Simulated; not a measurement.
Values for one crystal, relaxed and computed with DFT-r²SCAN with PAW potentials; other levels are named.

| Item | Value |
|---|---|
| Volume per atom | 26.38 Å³ |
| Electronic character | metallic (no gap) |
| Density of states at the Fermi level | 0.49 states/eV per atom (mean over ±0.08 eV) |
| Formation energy from the elements (no fitted shifts) | -0.15 eV/atom |

Which compound is it?
(A) Li3Ga2, R-3m (Li on 6c, Li on 3a, Ga on 6c)
(B) V3Os, Fm-3m (V on 8c, V on 4b, Os on 4a)
(C) TaRe, Cmmm (Ta on 2c, Re on 2a)
(D) LaMg3, Fm-3m (La on 4a, Mg on 4b, Mg on 8c)

D, LaMg3, Fm-3m (La on 4a, Mg on 4b, Mg on 8c)

The workflow started from a Materials Project entry (that database holds measured and hypothetical structures alike); the Crystallography Open Database files this formula in space group No. 225, but the cells were not matched. Whether it is the stable phase at ambient conditions was not checked. The r²SCAN relaxation kept the symmetry of its start; whether a distortion lowers the energy is not shown. The references are the lowest solids computed at this level, not always the standard phases. Spin–orbit coupling is left out wherever it is not named.

Potentials: the later of the program's two PAW sets.
